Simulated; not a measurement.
According to DFT-r²SCAN with PAW potentials, AlIr$_{3}$N in the anti-perovskite structure (Pm-3m) relaxes to a = 4.052 Å. Al has 12 nearest neighbours from 2.87 Å (cuboctahedral); N has 6 nearest neighbours from 2.03 Å (octahedral). Against the elements it lies at 0.39 eV/atom, with no fitted shifts.

Electronic character: metallic (no gap). Gap from r²SCAN with spin–orbit coupling: none (metallic). The magnetic state found is non-magnetic (starting moments vanished).

The bulk modulus is 273 GPa. The relaxed-ion elastic constants in GPa are C11 = 387, C12 = 216, C44 = 27.6. The elastic constants imply a Debye temperature near 242 K. Bader charges are Al +1.96, Ir -0.27, N -1.14 e.

The start of the workflow was typed in or built on a structure type; neither database checked (COD, Materials Project) lists it. Its standing as an ambient phase is unchecked. The r²SCAN relaxation kept the symmetry of its start; its stability against distortions is not shown here. The workflow began spin-polarised and lost its moments. The volume moved by 18 % from the start of the relaxation. Its formation energy is positive at this level, so the cell may be metastable or incomplete. As this level gives no gap, shear constants depend on the k-mesh and smearing (Fermi–Dirac, 0.1 eV here). The references are the lowest solids computed at this level, not always the standard phases (solids in place of the gases). Scalar-relativistic: spin–orbit coupling is off unless named, which matters more the heavier the elements.

Potentials: the earlier of the program's two PAW sets. The files were generated under PBE; for other functionals the program regenerates the frozen cores, and for LDA and PBEsol the local potential too.
